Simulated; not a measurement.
HfSiO4 (I4_1/amd), relaxed with PBE (plane waves, PAW): a = 6.647 Å, b = 6.647 Å, c = 6.015 Å, α = 90.00°, β = 90.00°, γ = 90.00°.

```
Item                             Result
-------------------------------  ------
gap (eV)                           5.31
ΔH_f (eV/atom)                    -3.12
B₀ by P(V) fit (GPa)                207
electron conductivity mass (mₑ)     3.2
```

Task: The same phase is relaxed and computed with r²SCAN in the same code. What are the cell and these values now?

Result: a = 6.5824 Å, b = 6.5824 Å, c = 5.9721 Å, α = 90.00°, β = 90.00°, γ = 90.00°.

- gap (eV): 6.00
- ΔH_f (eV/atom): -3.42
- B₀ by P(V) fit (GPa): 232
- electron conductivity mass (mₑ): 3.1

All cells were relaxed under the symmetry of their starts (and spin orders); stability against distortions was not tested throughout. Named crystals with no word on spin ran without spin polarisation. Spin–orbit coupling is left out wherever it is not named.

Potentials: the earlier of the program's two PAW sets. The files were generated under PBE; for other functionals the program regenerates the frozen cores, and for LDA and PBEsol the local potential too.

The program is a plane-wave DFT code.

Formation energies count from the lowest solids of the elements computed at the same level, not from gases.
